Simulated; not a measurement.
GaN:
```yaml
crystal:
  lattice:
    - [0.00000, 2.10976, 2.10976]
    - [2.10976, 0.00000, 2.10976]
    - [2.10976, 2.10976, 0.00000]
  atoms:
    - { symbol: Ga, position: [0.00000, 0.00000, 0.00000] }
    - { symbol: N, position: [0.50000, 0.50000, 0.50000] }
```

x, y and z are the axes in which the lattice vectors are written.

Q: Give the high-frequency dielectric tensor and the Born effective charge tensors of the independent atoms from DFPT, DFT-PBEsol with PAW potentials.

A: 
ε∞:
```
8.22  0.00  0.00
0.00  8.22  0.00
0.00  0.00  8.22
```
Z* of atom 1 (Ga), rows: field, columns: displacement, in e:
```
3.58  0.00  0.00
0.00  3.58  0.00
0.00  0.00  3.58
```
Z* of atom 2 (N), rows: field, columns: displacement, in e:
```
-3.58   0.00   0.00
 0.00  -3.58   0.00
 0.00   0.00  -3.58
```

Space group Fm-3m (rock salt). This is a known high-pressure phase of the composition, computed here at zero pressure and temperature. The PBEsol relaxation kept the symmetry of its start; phonons on a q-mesh show no instability. Scalar-relativistic: spin–orbit coupling is off unless named, which matters more the heavier the elements.

Potentials: the later of the program's two PAW sets.
